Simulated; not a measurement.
According to PBE in a plane-wave PAW code, Ru in the dhcp (α-La type) structure (P6_3/mmc) relaxes to a = 2.709 Å, c = 8.701 Å. Ru on 2a has 12 nearest neighbours from 2.68 Å (cuboctahedral); Ru on 2d has 12 nearest neighbours from 2.68 Å (anticuboctahedral).

Electronic character: metallic (no gap). Gap from PBE with spin–orbit coupling: none (metallic).

The bulk modulus is 308 GPa.

The start of the workflow was typed in or built on a structure type. Its sites differ from those of the usual phase in this space group: another stacking or structure type. The PBE relaxation kept the symmetry of its start; whether a distortion lowers the energy is not shown. No spin polarisation was allowed. Axis ratios of metals converge slowly with the k-mesh, so a and c are less sure than the volume. Scalar-relativistic: spin–orbit coupling is off unless named, which matters more the heavier the elements.

Potentials: the earlier of the program's two PAW sets.
